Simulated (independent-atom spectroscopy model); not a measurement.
## X-ray fluorescence of VTeO₄

Material: VTeO₄, density 5.284 g/cm³ (from a DFT-relaxed cell). Calculated with the Sherman equation for a thick sample under monochromatic light: primary fluorescence only, ideal detector. Only a fixed set of main lines is modelled (Kα, Kβ; from Sc Lℓ, Lη, Lα, Lβ1-4,6,15, Lγ1-3; from Gd Mα and Mβ, which are rough), and Siegbahn partners within 80 eV are merged at their weighted mean. Lines under 1 keV or 0.3 % are left out.

Conditions: 59.54 keV photons, incidence 90°, take-off 30° from the surface.

```
energy (keV)  assignment  relative intensity  depth (μm)
      27.202      Te Kα2                52.7         100
      27.472      Te Kα1               100.0         110
      30.978    Te Kβ1,3                36.4         140
      31.704      Te Kβ2                 7.5         140
```

The depth is the 1/e sampling depth of each line in this geometry.

No peak is listed for V, O: its lines are not excited, lie outside the range or fall under the cut.
